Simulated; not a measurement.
A: hypothetical PdGe (rock salt), a = 5.166 Å, b = 5.166 Å, c = 5.166 Å, α = 90.00°, β = 90.00°, γ = 90.00°
B: hypothetical WGe (rock salt), a = b = c = 5.1216 Å, α = β = γ = 90.00°
C: hypothetical YSi (rock salt), a = b = c = 5.834 Å, α = β = γ = 90.00°

Scan: generalised stacking-fault energy along a line ({110} plane, slip along ⟨1-10⟩, atoms relaxed along the normal, s in units of the slip vector; one fault per cell of only three atomic layers, cell height held, so neighbouring faults can interact and γ isn't that of an isolated fault). All come from one method, each on a k mesh of its own. All were relaxed with their symmetry unable to fall. PdGe is run without spin polarisation. PdGe was placed on the rocksalt prototype; in this space group it isn't among the measured cells at hand, so it is a hypothetical phase, unless it forms under other conditions; the measured ambient cells at hand have space group No. 62. Spin-orbit coupling is left out. WGe is run without spin polarisation. WGe was placed on the rocksalt prototype; in this space group it isn't among the measured cells at hand, so it is a hypothetical phase, unless it forms under other conditions. YSi is run without spin polarisation. YSi was placed on the rocksalt prototype; in this space group it isn't among the measured cells at hand, so it is a hypothetical phase, unless it forms under other conditions. Where atoms approach within three quarters of the sum of covalent radii the PAW spheres overlap much, and the results are unchecked.

### Question
Rank these by highest γ on the line (lowest first), as r2SCAN (plane waves to 500 eV, PAW, scalar-relativistic) gives it.

### Answer
A (0.24 J/m²), C (1.42 J/m²), B (1.70 J/m²)

(The slope of γ gives the shear force per area between the displaced halves; near zero shift its curvature is an elastic stiffness.)
